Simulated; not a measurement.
KNa2Rh and its competing phases

All numbers below come from an electronic-structure code, DFT PBE, scalar-relativistic, plane waves, PAW. All cells share a 420 eV cutoff and Γ-centred k meshes spaced at most about 0.3 Å⁻¹ (about 0.25 or finer for metals, 2π included). Cells run with spin keep no moment; the others have no spin polarisation.

The zero of energy is the elements' standard structures at the same level; no fitted shifts are applied.

Temperature and zero-point effects are left out.

The competitors are the elements and 2 reference phases of this chemical system (from databases or known types: K3Na, KNa2), relaxed at the same level; some compounds that the Crystallography Open Database lists (K3Rh) aren't among them, so the margin is a lower bound.

The candidate was reached from: ordered mixture on the second sites of caesium chloride.

```
K Na Rh
1.0
     3.63290    0.00000    0.00000
     0.00000    3.63290    0.00000
     0.00000    0.00000    9.12971
K Na Rh
1 2 1
Direct
  0.50000 0.50000 0.50000
  0.00000 0.00000 0.83729
  0.00000 0.00000 0.16271
  0.50000 0.50000 0.00000
```

The lowest competing mixture at this composition:

| phase | space group | source | share of atoms | ΔE_f (eV/atom) |
| --- | --- | --- | --- | --- |
| Rh | - | element | 0.2500 | -0.0007 |
| KNa2 | P6_3/mmc (No. 194) | Materials Project | 0.7500 | -0.008 |

The lowest database cell of Rh (-0.0007) lies slightly below the reference, hence the non-zero entry.

Problem. What are the hull's energy here, the candidate's formation energy and its margin?

Solution. The hull lies at -0.006 eV/atom, the weighted sum of the last column. The candidate has 0.465 eV/atom, which is at least 0.47 eV/atom above it. The candidate matches no cell in the subsets of the Crystallography Open Database and the Materials Project at hand. The margin is far too high for a likely synthesis.
